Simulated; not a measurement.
N in space group P6_3/mmc (No. 194; N on 4f) at seven volumes, plane-wave PAW PBEsol, shape and atoms relaxed at each. One gap is withheld. The pressures are about as small as the stress tolerance of the relaxations (0.05 GPa), too small to fit a bulk modulus to.

| V (Å³/atom) | P (GPa) | gap on the k-mesh (eV) |
|---|---|---|
| 29.024 | 0.07 | ? |
| 29.980 | 0.06 | 7.39 |
| 30.937 | 0.02 | 7.43 |
| 31.894 | 0.01 | 7.48 |
| 32.851 | 0.00 | 7.53 |
| 33.808 | -0.01 | 7.56 |
| 34.764 | -0.01 | 7.60 |

**Question.** Fit the shown gaps and predict the withheld one.

**Answer.** A parabola in y = ln(V/V₀), with V₀ = 32.461 Å³/atom as the reference volume, gives E_g = 7.51 + (1.4)y + (-1)y² eV; at y = -0.1119 that is 7.34 eV. The run gave 7.34 eV.

The workflow started from a Materials Project entry (that database holds measured and hypothetical structures alike); the Crystallography Open Database copy checked does not list it. Solid N₂ at low temperature (the α phase) has space group No. 205. The β phase, stable from there up to melting, has P6_3/mmc, but with orientationally disordered molecules; the cell here is an ordered model with every N₂ molecule along c. The cell was relaxed with PBEsol under the symmetry of its start; whether a distortion lowers the energy is not shown. The substance is a gas or liquid at ambient conditions. A crystal of weakly bound molecules computed without a dispersion correction: the cell and the soft elastic constants depend strongly on that.

Potentials: the later of the program's two PAW sets.
